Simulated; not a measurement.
Here is the system:

SiRu:
```cif
data_RuSi
_chemical_formula_sum 'Si1 Ru1'
_space_group_name_H-M_alt 'P 1'
_space_group_IT_number 1
_cell_length_a 2.90945
_cell_length_b 2.90945
_cell_length_c 2.90945
_cell_angle_alpha 90.000
_cell_angle_beta 90.000
_cell_angle_gamma 90.000
loop_
_space_group_symop_operation_xyz
  'x, y, z'
loop_
_atom_site_label
_atom_site_type_symbol
_atom_site_fract_x
_atom_site_fract_y
_atom_site_fract_z
_atom_site_occupancy
Si1 Si 0.50000 0.50000 0.50000 1
Ru1 Ru 0.00000 0.00000 0.00000 1
```

This is the PBEsol-relaxed structure.

Q: All from DFT-PBEsol with PAW potentials, unless another level is named. Predict the electronic character.

A: metallic (no gap).

Q: Predict the density of states at the Fermi level.

A: 0.11 states/eV per atom (mean over ±0.08 eV).

Q: Give the formation energy from the elements (no fitted shifts).

A: -0.72 eV/atom.

Q: Predict the gap with spin–orbit coupling.

A: none (metallic).

Space group Pm-3m (CsCl type). The first step of the workflow began from a Materials Project structure, measured or hypothetical; the Crystallography Open Database copy checked does not list it. Its standing as an ambient phase is unchecked. The PBEsol relaxation kept the symmetry of its start; its stability against distortions is not shown here. No spin polarisation was allowed. The references are the lowest solids computed at this level, not always the standard phases. Spin–orbit coupling is left out wherever it is not named.

Potentials: the later of the program's two PAW sets.
